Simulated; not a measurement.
# HgPb3: what symmetry allows forces and stress to be

```
CELL_PARAMETERS angstrom
4.04014 0.00000 0.22859
0.00000 3.71478 0.00000
0.44144 0.00000 7.91509
ATOMIC_POSITIONS crystal
Hg 0.99144 0.00000 0.00063
Pb 0.50555 0.50000 0.23968
Pb 0.50651 0.50000 0.76050
Pb 0.99650 0.00000 0.49920
```

Level of theory: DFT PBEsol, scalar-relativistic, plane waves, PAW.

Plane waves to 420 eV, a k mesh through Γ of 10×10×6 on the computed 4-atom cell and Gaussian smearing (0.10 eV); no spin polarisation.

This distorted cell has space group Pm, with 2 operations.

Question: Without a calculation: in which directions can each atom feel a force?

Answer: A force must be left unchanged by every operation that keeps its atom in place, so it lies in the space that those operations leave fixed. Atoms that the group maps onto each other feel forces of one size.
```csv
atom,site symmetry,operations at the site,equivalent to atom,allowed force (Cartesian)
Hg1,m,2,1,"in the plane normal to (0.00, 1.00, 0.00)"
Pb2,m,2,2,"in the plane normal to (0.00, 1.00, 0.00)"
Pb3,m,2,3,"in the plane normal to (0.00, 1.00, 0.00)"
Pb4,m,2,4,"in the plane normal to (0.00, 1.00, 0.00)"
```

That leaves 8 independent force components of 12, tied by 2 conditions that the forces sum to zero, so 6 remain. A relaxation in this cell that keeps the symmetry moves the atoms in these directions alone.

Question: And the stress tensor?

Answer: It must be invariant under the point group, which leaves 4 independent components: yz, xy vanish.

Question: Do the computed values obey this?

Answer: Yes. Forces (eV/Å):
```
Hg1  0.085  0.000 -0.054
Pb2  0.115  0.000 -0.112
Pb3 -0.242  0.000  0.186
Pb4  0.042  0.000 -0.020
```

Stress (GPa, compression positive, xx yy zz yz xz xy): -1.45 -1.56 -1.69 0.00 -1.83 0.00. The program imposes the same operations on density, forces and stress, so this confirms the analysis and is no independent test of the calculation.

Spin–orbit coupling is left out, which can shift energies with elements as heavy as these.

The PBEsol single point behind this (4 atoms in its input) took 43 s (wall time) on one thread (processor not recorded). The program was a development build.
